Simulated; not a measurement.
Energy ranking of Li2GeN structures

The calculation used an electronic-structure code, DFT PBE, scalar-relativistic, plane waves, PAW. Settings: cutoff 420 eV, Γ-centred meshes spaced at most about 0.3 Å⁻¹, and about 0.25 Å⁻¹ or finer for metals (2π included), Gaussian smearing. No spin polarisation.

The zero of energy is the elements' standard structures at the same level (N₂ as a molecule); no fitted shifts are applied.

Temperature and zero-point effects are left out. Larger cells and other orderings weren't all tried, so the list isn't exhaustive. For metals, differences of a few meV/atom aren't resolved. In P-3m1, Pmm2, P6/mmm at 12.1 Å³/atom, P-6m2 at 15.3 Å³/atom, P-6m2 at 13.2 Å³/atom and others an odd number of electrons in the primitive cell allows no gap without spin; a larger cell or a magnetic state could open one.

Invented guesses were relaxed alike, and ends that match in structure were merged. ΔE counts from the first row. Coordination counts Ge or Li atoms around N (for each partner element, those within 1.25 times its shortest distance or 1.15 times the sum of covalent radii, where it is the nearest in units of that sum or under 1.3; a plus sign parts groups by distance over the sum of covalent radii). The ends were matched against large subsets of the Crystallography Open Database and the Materials Project, so a missing match doesn't prove that a structure is unreported.

```
#                                        reached from  type and space group  atoms  Å³/atom  coordination  ΔE (meV/atom)  gap on mesh (eV)  in databases
1  a relaxed cell, shaken at random and relaxed again       P-3m1 (No. 164)      4     11.6           N 8              0              0.00      no match
2                                 Ti2CuNi type (Pmm2)         Pmm2 (No. 25)      4     13.8           N 4             31              0.00      no match
3                                Na2LiN type (P6/mmm)      P6/mmm (No. 191)      4     12.1           N 8             52              0.00      no match
4                                         random cell      P6/mmm (No. 191)      8     16.0           N 1            186              0.00      no match
5                                         random cell       P-6m2 (No. 187)      4     15.3         N 2+3            359              0.00      no match
6                                Mn2SbTe type (P-6m2)       P-6m2 (No. 187)      4     13.2           N 6            368              0.00      no match
7                                         random cell      P6/mmm (No. 191)      4     18.2           N 2            605              0.00      no match
8                                         random cell      P6/mmm (No. 191)      4     15.4           N 2            928              0.00      no match
```

The lowest: Space group P-3m1 (No. 164), trigonal, a = 3.525 Å, c = 4.316 Å. Li is surrounded by 3 N at 2.09 Å, 3 Li at 2.26 Å and 3 Ge at 2.63 Å; Ge is surrounded by 2 N at 2.16 Å and 6 Li at 2.63 Å; around N lie 6 Li at 2.09 Å and 2 Ge at 2.16 Å. Its energy over the elements is −0.13 eV/atom. A negative formation energy is needed for stability but isn't enough: competing phases decide. An observed structure of this formula, if there is one, may be missing.

```cif
data_structure
_symmetry_space_group_name_H-M 'P-3m1'
_symmetry_Int_Tables_number 164
_cell_length_a 3.5250
_cell_length_b 3.5250
_cell_length_c 4.3157
_cell_angle_alpha 90.000
_cell_angle_beta 90.000
_cell_angle_gamma 120.000
_cell_volume 46.44
loop_
_atom_site_label
_atom_site_type_symbol
_atom_site_symmetry_multiplicity
_atom_site_Wyckoff_symbol
_atom_site_fract_x
_atom_site_fract_y
_atom_site_fract_z
_atom_site_occupancy
Li1 Li 2 d 0.66667 0.33333 0.88702 1
Ge1 Ge 1 b 0.00000 0.00000 0.50000 1
N1 N 1 a 0.00000 0.00000 0.00000 1
```

The second: Space group Pmm2 (No. 25), orthorhombic, a = 3.142 Å, b = 3.642 Å, c = 4.807 Å. Li on its first site has 2 Li at 2.60 Å, 4 N at 2.75 Å, 2 Ge at 2.87 Å, 4 Li at 3.14–3.15 Å and 2 Ge at 3.16 Å; Li on its second site has 2 N at 1.96 Å, 4 Ge at 2.46 Å, 2 Li at 2.60 Å and 4 Li at 3.14–3.15 Å; Ge has 2 N at 2.00 Å, 4 Li at 2.46 Å, 2 Li at 2.87 Å, 2 Ge at 3.14 Å and 2 Li at 3.16 Å; N is surrounded by 2 Li at 1.96 Å, 2 Ge at 2.00 Å and 4 Li at 2.75 Å. Counting Ge or Li atoms around N, the first has N 8 and the second has N 4. Shaken at random and relaxed again, row 3 falls into row 1, 52 meV/atom lower, so it is a saddle point or a shallow minimum. Cells without such a test can be saddle points.

```yaml
crystal:
  lattice:
    - [3.14185, 0.00000, 0.00000]
    - [0.00000, 3.64247, 0.00000]
    - [0.00000, 0.00000, 4.80666]
  atoms:
    - { symbol: Li, position: [0.00000, 0.50000, 0.81177] }
    - { symbol: Li, position: [0.50000, 0.50000, 0.38084] }
    - { symbol: Ge, position: [0.00000, 0.00000, 0.27452] }
    - { symbol: N, position: [0.50000, 0.00000, 0.53287] }
```

Some structure types and database cells were kept out of the candidates from the start, so a known form may be missing.
